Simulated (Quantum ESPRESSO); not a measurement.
Quadrupole interaction in RbCaH₃

```
CaRbH3
1.0
    4.54700     0.00000     0.00000
    0.00000     4.54700     0.00000
    0.00000     0.00000     4.54700
Rb Ca H
1 1 3
Direct
  0.00000   0.00000   0.00000
  0.50000   0.50000   0.50000
  0.00000   0.50000   0.50000
  0.50000   0.00000   0.50000
  0.50000   0.50000   0.00000
```
The cell was made here from an entry of the Crystallography Open Database (unchecked): atoms relaxed with PBE in the measured cell (PBE without dispersion, pw.x of a modified build of Quantum ESPRESSO, symmetry kept).  Stability against distortions was not tested.

Convention: |Vzz| is the largest principal value, η_Q = (Vxx − Vyy)/Vzz, |C_Q| = |eQVzz/h|. Cores are frozen. Against all-electron runs on small test molecules, this scheme's |Vzz| missed by −3 to +1 % on H.

Quadrupole moments taken as inputs (sizes, barn, from the tables of PySCF and pymatgen): ⁸⁵Rb 0.276, ⁴³Ca 0.0408, ²H 0.00286.

Question: What do the calculations give at each independent site (field gradients by the PAW reconstruction of the field gradient on a scalar-relativistic PBE ground state (Quantum ESPRESSO, JTH datasets), 30 Ha, k-mesh 5×5×5 through Γ)?

Answer: 
| site | site symmetry | Vzz (a.u.) | η_Q | ∣C_Q∣ (MHz) |
|---|---|---|---|---|
| Rb (atom 1) | m-3m | 0 | – | 0 (⁸⁵Rb) |
| Ca (atom 2) | m-3m | 0 | – | 0 (⁴³Ca) |
| H (atoms 3, 4, 5) | 4/mmm | 0.040 | 0.00 | 0.027 (²H) |
